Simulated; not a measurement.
In r²SCAN in a plane-wave PAW code, Nb2O5 in the monoclinic phase (C2/m; Nb on 4i, O on 4i, O on 2a, O on 4i) relaxes to a = 12.895 Å, b = 3.824 Å, c = 3.983 Å, β = 90.7°. O on 2a has 2 nearest neighbours from 1.90 Å (linear). Its formation energy from the elements is -2.85 eV/atom, with no fitted shifts.

The Kohn–Sham gap is 2.74 eV (indirect). HSE06 on the same cell gives 3.72 eV. Gap from r²SCAN with spin–orbit coupling: 2.73 eV. The electron mass is 0.48, 0.53, 1.9 mₑ (principal values). The hole mass is 1.0, 2.7, 4.8 mₑ (principal values).

The bulk modulus is 142 GPa. Bader charges are Nb +2.88, O -1.23 to -1.08 e.

The first step of the workflow began from a Materials Project structure, measured or hypothetical; the Crystallography Open Database copy checked does not list it. COD files the formula under space group No. 3, 15, 139, so this cell is another polymorph or a model. Its standing as an ambient phase is unchecked. Symmetry was held in the r²SCAN relaxation; whether a distortion lowers the energy is not shown. No spin polarisation was allowed. The references are the lowest solids computed at this level, not always the standard phases (solids in place of the gases). Scalar-relativistic: spin–orbit coupling is off unless named, which matters more the heavier the elements.

Potentials: the later of the program's two PAW sets.
